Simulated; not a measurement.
NbIr:
```xyz
4
Lattice="4.5581 0.0000 0.0000 0.0000 2.8181 0.0000 0.0000 0.0000 4.8716" Properties=species:S:1:pos:R:3 pbc="T T T"
Ir     1.1395     0.0000     3.9636
Ir     3.4186     0.0000     0.9079
Nb     1.1395     1.4091     1.4998
Nb     3.4186     1.4091     3.3718
```

Relaxed with PBEsol. Special points in fractions of this cell's reciprocal vectors: Γ (0.000, 0.000, 0.000); X (0.500, 0.000, 0.000); S (0.500, 0.500, 0.000); Y (0.000, 0.500, 0.000); Z (0.000, 0.000, 0.500); U (0.500, 0.000, 0.500); R (0.500, 0.500, 0.500); T (0.000, 0.500, 0.500).

Q: List the band energies nearest the Fermi level at these points for the unnamed program at the PBEsol level (PAW).

A: In eV from the Fermi level; about four levels below and three above (degenerate sets whole), none deeper than 8.9 eV; points with the same levels are listed once.

```json
[
 {"k": "Γ", "below": "-1.17 -0.69 -0.34 -0.09", "above": "0.86 0.95 2.74"},
 {"k": "X", "below": "-1.24 -1.24 -0.93 -0.93", "above": "0.58 0.58 2.03 2.03"},
 {"k": "S", "below": "-1.23 -1.23 -0.59 -0.59", "above": "0.75 0.75 2.00 2.00"},
 {"k": "Y", "below": "-1.04 -0.62 -0.53 -0.46", "above": "1.00 1.87 2.70"},
 {"k": "Z", "below": "-1.29 -0.90 -0.86 -0.44", "above": "0.24 0.34 1.08"},
 {"k": "U", "below": "-1.34 -1.34 -0.77 -0.77", "above": "1.66 1.66 1.96 1.96"},
 {"k": "R", "below": "-4.10 -4.10 -0.91 -0.91", "above": "1.04 1.04 1.09 1.09"},
 {"k": "T", "below": "-1.35 -1.00 -0.32 -0.21", "above": "1.91 2.14 2.21"}
]
```

Space group Pmma. The start of the workflow was typed in or built on a structure type; the Crystallography Open Database copy checked does not list it. COD files the formula under space group No. 123, so this cell is another polymorph or a model. Whether it is the stable phase at ambient conditions was not checked. Symmetry was held in the PBEsol relaxation; its stability against distortions is not shown here. The run is not spin-polarised. Scalar-relativistic: spin–orbit coupling is off unless named, which matters more the heavier the elements.

Potentials: the earlier of the program's two PAW sets. The files were generated under PBE; for other functionals the program regenerates the frozen cores, and for LDA and PBEsol the local potential too.
